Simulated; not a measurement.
Q: Each is relaxed and computed with plane-wave PAW PBEsol. Which alone has a direct gap?
(A) LaAlO3, cubic perovskite
(B) Al2O3, corundum
(C) Ga2O3, corundum
(D) In2O3, corundum

A: B, Al2O3, corundum. Al2O3: gap 6.04 eV (direct); LaAlO3: gap 3.45 eV (indirect); Ga2O3: gap 2.70 eV (indirect); In2O3: gap 1.11 eV (indirect). Not the usual ambient phase: LaAlO3, cubic perovskite; In2O3, corundum. Unstable at this level: LaAlO3, cubic perovskite. All cells were relaxed under the symmetry of their starts (and spin orders); stability against distortions was not tested throughout. Scalar-relativistic: spin–orbit coupling is off unless named, which matters more the heavier the elements.

Potentials: the earlier of the program's two PAW sets. The files were generated under PBE; for other functionals the program regenerates the frozen cores, and for LDA and PBEsol the local potential too.
